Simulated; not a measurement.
Input file:

```yaml
crystal:
  lattice:
    - [3.1401147899, 0.0, 0.0]
    - [-1.570057395, 2.7194191789, 0.0]
    - [0.0, 0.0, 5.77184797]
  atoms:
    - { symbol: Cd, position: [0.1185427153, 0.0136095238, 0.4779845206] }
    - { symbol: In, position: [0.66666667, 0.33333333, 0.0] }
basis:
  ecutwfc: 420
kpoints:
  mp_grid: { grid: [15, 15, 6] }
hamiltonian:
  xc: pbesol
scf:
  occupations: { method: gaussian, width: 0.1 }
output:
  forces: true
  stress: true
  eigenvalues: true
```

It can be run as
```bash
dft run input.yaml --threads 1 --pin off --backend cpu --events-out ev --progress --plain --runs-dir out  # memory cap (--max-ram) not shown
```

All numbers below come from DFT PBEsol, scalar-relativistic, plane waves, PAW.

Part of what the program printed, abridged (final results; tables in files aren't shown):

```
SCF 1 converged in 7 iterations: F = -13709.334893 eV  dr2 = 7.17e-9
SCF converged after 7 iterations
Free energy (F): -13709.334893 eV
Harris-Foulkes:  -13709.334893 eV  (|F-HF|=3.28e-9)
Internal energy: -13709.332612 eV  (E = F + TS)
E sigma→0 (E₀):  -13709.333752 eV
Entropy (-TS):   -0.002282 eV (-1.141 meV/atom)
Fermi energy:    11.562968 eV
--- Per-component energies (eV) ---
  E_band       = -456.845612
  E_kinetic    = 746.592541
  E_local      = -4458.245816  (includes V_loc(G=0)·N_el)
  E_nonlocal   = 402.735864
  E_hartree    = 2005.424766
  E_xc         = -389.642470
  E_vxc        = -321.625684  (∫ρ·V_xc dr)
  E_paw        = -8094.431544  (= ΣΔE_a)
  E_vpaw       = -837.148850  (= ΣTr[D̂ρ^β])
  E_aug_tail   = 0.000037  (compensation charges beyond the density's cutoff)
  E_ewald      = -3922.343852
  E_core_change = 0.577862  (= ΣΔE_core)
  E_smearing   = -0.002282  (= −TS)
--- Forces (eV/Å), atoms counted from 1 ---
  atom   1  Cd    -0.02195593    -0.01254683     0.21792110
  atom   2  In     0.02195418     0.01254630    -0.21792487
--- Stress (GPa, compression-positive) ---
       -0.756092      -0.268659      -0.212619
       -0.268659      -0.790718      -0.105980
       -0.212619      -0.105980      -1.814663
  P = ⅓ Tr σ = -1.1205 GPa (-11.205 kbar)
--- Band table (eV; the first three rows and the last of 676) ---
  k-point 0: bands = ["-91.1077", "-52.1987", "-52.1725", "-52.1693", "-3.2254", "-3.1042", "-3.1033", "-2.8218", "-2.8141", "2.1884", "2.4810", "2.7582", "2.7610", "3.1904", "3.1971", "7.5292", "8.3220", "20.8384", "22.4913", "22.9703", "23.8476"]
  k-point 1: bands = ["-91.1077", "-52.1987", "-52.1725", "-52.1693", "-3.2243", "-3.1043", "-3.1034", "-2.8217", "-2.8143", "2.2771", "2.5106", "2.7586", "2.7613", "3.1896", "3.1974", "6.3354", "9.8052", "19.2304", "22.6065", "22.9843", "23.8585"]
  k-point 2: bands = ["-91.1077", "-52.1987", "-52.1725", "-52.1693", "-3.2221", "-3.1044", "-3.1034", "-2.8213", "-2.8146", "2.3841", "2.7085", "2.7595", "2.7676", "3.1893", "3.1984", "5.1778", "11.8660", "16.7108", "22.8779", "23.0114", "23.9109"]
  k-point 675: bands = ["-91.1060", "-52.1969", "-52.1936", "-52.1794", "-3.3122", "-3.1059", "-2.8850", "-2.8336", "-2.6726", "2.3318", "2.5949", "3.0595", "3.0724", "3.4380", "6.8817", "9.9613", "10.5744", "13.6676", "14.1294", "16.8053", "17.1463"]
```

Self-consistency was reached.

Run time: the PBEsol single point behind this (2 atoms in its input) took 43 s (wall time) on one thread (processor not recorded). The program was a development build.
